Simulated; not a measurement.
Question: Monolayer BrGe (capped honeycomb (chair)-type, P-3m1 in the vacuum cell, 4 atoms) is relaxed with PBE (plane waves, PAW). What in-plane lattice and thickness result?

Answer: a = 4.235 Å; 5.38 Å between the outermost nuclei.

Electronic character: no gap without spin–orbit coupling. Work function: 5.74 eV. Gap with spin–orbit coupling: about 0.17 eV on the mesh and path. Highest zone-centre frequency: 300 cm⁻¹. Dynamical stability at Γ: no clearly imaginary mode.

The layer was typed in or built on a layer type; whether it exists free-standing was not checked. Symmetry was held in the PBE relaxation. Spin–orbit coupling opens a small gap, so the layer comes out metallic only where that coupling is left out. As PBE without it gives no gap, phonon frequencies hold no LO–TO term and depend on the k-mesh and smearing (Fermi–Dirac, 0.1 eV here). Spin–orbit coupling is left out wherever it is not named.

Potentials: the later of the program's two PAW sets.
